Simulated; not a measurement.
Si2N2O:
```
CELL_PARAMETERS angstrom
      4.46074    -2.75861     0.00000
      4.46074     2.75861     0.00000
      0.00000     0.00000     4.86510
ATOMIC_POSITIONS crystal
  Si 0.02568 0.32750 0.27109
  Si 0.97432 0.67250 0.77109
  Si 0.67250 0.97432 0.27109
  Si 0.32750 0.02568 0.77109
  N  0.09410 0.34219 0.61626
  N  0.90590 0.65781 0.11626
  N  0.65781 0.90590 0.61626
  N  0.34219 0.09410 0.11626
  O  0.78774 0.21226 0.21804
  O  0.21226 0.78774 0.71804
```

Relaxed with PBEsol.

Problem. Give the optical modes at the zone centre with their infrared activity from DFPT, DFT-PBEsol with PAW potentials.

Solution. Transverse frequencies, without the LO–TO term; a row sums one degenerate level.

```
ω (cm⁻¹)  degeneracy  IR ((D/Å)²/amu)     activity  symmetry
--------  ----------  ---------------  -----------  --------
178                1             0.02           IR        A1
207                1             0.15           IR        B2
237                1             0.60           IR        A1
266                1             0.00  IR-inactive        A2
308                1             1.12           IR        B2
351                1             5.62           IR        A1
385                1             0.00  IR-inactive        A2
410                1             9.18           IR        B2
412                1             0.72           IR        B1
434                1             0.00  IR-inactive        A2
467                1             3.40           IR        A1
489                1            12.72           IR        B1
607                1             0.00  IR-inactive        A2
635                1             0.05           IR        B1
662                1             1.43           IR        B2
708                1             0.09           IR        B2
717                1             0.23           IR        A1
875                1            68.78           IR        A1
882                1            22.68           IR        B1
899                1             0.00  IR-inactive        A2
908                1            76.43           IR        B2
928                1            16.22           IR        A1
964                1             0.00  IR-inactive        A2
964                1             1.09           IR        B2
965                1            27.33           IR        B1
1052               1            26.21           IR        B1
1053               1             0.00  IR-inactive        A2
```

Problem. How high does the top mode go among those that the LO–TO term moves?

Solution. 1199 cm⁻¹ for q along x, 1119 cm⁻¹ for q along y, 1109 cm⁻¹ for q along z.

Space group Cmc2_1. The first step of the workflow began from a Materials Project structure, measured or hypothetical; the Crystallography Open Database files this formula in space group No. 36, but the cells were not matched. Its standing as an ambient phase is unchecked. The cell was relaxed with PBEsol under the symmetry of its start; phonons on a q-mesh show no instability.

Potentials: the earlier of the program's two PAW sets. The files were generated under PBE; for other functionals the program regenerates the frozen cores, and for LDA and PBEsol the local potential too.
